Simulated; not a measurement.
**How far is this LiBH₄ from the hull?**

All numbers below come from DFT PBE, scalar-relativistic, plane waves, PAW. All cells share a 420 eV cutoff and Γ-centred k meshes spaced at most about 0.3 Å⁻¹ (2π included). No spin polarisation.

Energies over the elements count from the elements' standard structures at the same level (H₂ as a molecule), with no fitted energy shifts.

These are static total energies at zero pressure. No dispersion correction is applied, so the spacing and binding between layers, chains or molecules are poorly described (P1), and this can change margins and order among such cells. With hydrogen, zero-point motion can shift formation energies by some tens of meV/atom.

The competitors are the elements and 6 reference phases of this chemical system (from databases or known types: B5H9, BH3, LiB, LiB3, LiBH4, LiH), relaxed at the same level; some compounds that the Crystallography Open Database lists (B3H4, B3H5, LiB5H5, LiB6H6) aren't among them, so the margin is a lower bound.

The candidate was reached from: LiBH4 type (F-43m) distorted into a subgroup, changed on relaxing.

```cif
data_structure
_symmetry_space_group_name_H-M 'P1'
_symmetry_Int_Tables_number 1
_cell_length_a 4.2107
_cell_length_b 4.7879
_cell_length_c 6.9728
_cell_angle_alpha 77.750
_cell_angle_beta 89.839
_cell_angle_gamma 64.420
_cell_volume 123.28
loop_
_atom_site_label
_atom_site_type_symbol
_atom_site_symmetry_multiplicity
_atom_site_Wyckoff_symbol
_atom_site_fract_x
_atom_site_fract_y
_atom_site_fract_z
_atom_site_occupancy
Li1 Li 1 a 0.78576 0.42599 0.91602 1
Li2 Li 1 a 0.28874 0.42396 0.41630 1
B1 B 1 a 0.29442 0.41694 0.76611 1
B2 B 1 a 0.79110 0.41250 0.26658 1
H1 H 1 a 0.08168 0.62475 0.84015 1
H2 H 1 a 0.78001 0.20203 0.39783 1
H3 H 1 a 0.43272 0.54739 0.64773 1
H4 H 1 a 0.52270 0.54013 0.15057 1
H5 H 1 a 0.14776 0.29393 0.68536 1
H6 H 1 a 0.05608 0.28587 0.18431 1
H7 H 1 a 0.51682 0.20286 0.89340 1
H8 H 1 a 0.80221 0.62366 0.33562 1
```

Task: Where does it stand against these competitors?

Result: Not the lowest form: another structure of the same formula lies lower. Its formation energy is -0.319 eV/atom. The lowest competing phase at this composition is this:

```json
{"phase": "LiBH4", "space group": "Pnma (No. 62)", "source": "Materials Project", "share of atoms": "1.0000", "ΔE_f (eV/atom)": "-0.338"}
```

The candidate lies 19 meV/atom above this phase. Its margin to the true hull is at least that. The candidate matches no cell in the subsets of the Crystallography Open Database and the Materials Project at hand. Such a margin is small enough for a metastable phase. Checks: phonons real on a 2×2×1 q mesh, imaginary between its points (to 28i cm⁻¹, which can come from the interpolation).
